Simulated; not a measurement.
# Computed properties of Ti$_{2}$AlC

Ti2AlC:
```
Ti2AlC
1.0
    3.05510     0.00000     0.00000
   -1.52755     2.64579     0.00000
    0.00000     0.00000    13.71109
Ti Al C
4 2 2
Direct
  0.33333   0.66667   0.08354
  0.66667   0.33333   0.91646
  0.66667   0.33333   0.58354
  0.33333   0.66667   0.41646
  0.33333   0.66667   0.75000
  0.66667   0.33333   0.25000
  0.00000   0.00000   0.00000
  0.00000   0.00000   0.50000
```

Space group P6_3/mmc (No. 194); conventional cell a = 3.055 Å, b = 3.055 Å, c = 13.711 Å, α = 90.00°, β = 90.00°, γ = 120.00°.

Method: plane-wave PAW r²SCAN. Geometry: relaxed at this level of theory. Other levels are named where they apply.

Cell and energy:

- Volume per atom = 13.85 Å³
- Density = 4.04 g/cm³
- Formation energy from the elements (no fitted shifts) = -0.79 eV/atom

Electronic structure:

- Electronic character = metallic (no gap)
- Density of states at the Fermi level = 0.31 states/eV per atom (mean over ±0.08 eV)

Mechanics:

- Bulk modulus (Birch–Murnaghan fit) = 1460 kbar
- Pressure derivative B′ = 4.3
- Elastic constants (relaxed ions, GPa) = C11 = 323, C12 = 65.1, C13 = 63.0, C33 = 292, C44 = 120
- Mechanical stability = stable (all eigenvalues of C positive)
- Hill bulk and shear moduli = 146 and 123 GPa
- Young's modulus = 289 GPa
- Poisson's ratio = 0.17
- Debye temperature from the elastic constants = 754 K

Phonons:

Highest zone-centre frequency: 649 cm⁻¹
Zone-centre stability: no imaginary mode at Γ

Charges:

- Bader charges = Ti +1.45, Al -0.83, C -2.07 e

The workflow started from a Materials Project entry (that database holds measured and hypothetical structures alike); the Crystallography Open Database copy checked does not list it. Its standing as an ambient phase is unchecked. The cell was relaxed with r²SCAN under the symmetry of its start. The run is not spin-polarised. As this level gives no gap, shear constants depend on the k-mesh and smearing (Fermi–Dirac, 0.1 eV here). As this level gives no gap, phonon frequencies hold no LO–TO term and depend on the k-mesh and smearing (Fermi–Dirac, 0.1 eV here). The references are the lowest solids computed at this level, not always the standard phases.

Potentials: the later of the program's two PAW sets.
